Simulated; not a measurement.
Data:

ZnO:
```yaml
crystal:
  lattice:
    - [2.97688, 0.00000, 0.00000]
    - [-1.48844, 2.57806, 0.00000]
    - [0.00000, 0.00000, 5.12554]
  atoms:
    - { symbol: Zn, position: [0.00000, 0.00000, 0.00000] }
    - { symbol: Zn, position: [0.00000, 0.00000, 0.50000] }
    - { symbol: O, position: [0.33333, 0.66667, 0.25000] }
    - { symbol: O, position: [0.66667, 0.33333, 0.75000] }
```

This is the r²SCAN-relaxed structure.

Question: All from the unnamed program at the r²SCAN level (PAW), unless another level is named. Give the band gap.

Answer: 1.36 eV (direct).

Question: Give the HSE06 gap on the r²SCAN cell.

Answer: 2.50 eV.

Question: Next, the formation energy from the elements (no fitted shifts)?

Answer: -1.42 eV/atom.

Space group P6_3/mmc (NiAs type). The start of the workflow was typed in or built on a structure type; the Crystallography Open Database copy checked does not list it. It is not the phase usual at ambient conditions (space group No. 186). The r²SCAN relaxation kept the symmetry of its start; whether a distortion lowers the energy is not shown. The references are the lowest solids computed at this level, not always the standard phases (solids in place of the gases).

Potentials: the later of the program's two PAW sets.
